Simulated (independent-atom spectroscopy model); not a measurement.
Neutron scattering length density of ScPt₃

Material: ScPt₃, density 16.929 g/cm³ (from a cell in the Crystallography Open Database). Calculated from tabulated bound coherent scattering lengths (real part) and cross sections, with absorption scaled as 1/v; nuclear scattering only.

Input settings:

```yaml
task: "neutron"
elements: ["Sc", "Pt"]
counts: [1, 3]
density: 16.929   # g/cm^3
wavelength: 10.0   # A
hydrogen: "none present"
```

Wavelength 10 Å.

- Scattering length density: 6.62 × 10⁻⁶ Å⁻²
- Absorption coefficient: 5.25 cm⁻¹
- Incoherent coefficient: 0.0791 cm⁻¹
- N × coherent cross section (no crystal structure): 0.869 cm⁻¹
- 1/e length, absorption and incoherent: 1.88 mm
- X-ray scattering length density at Cu Kα (rₑNΣf₁, Henke): 111 × 10⁻⁶ Å⁻²
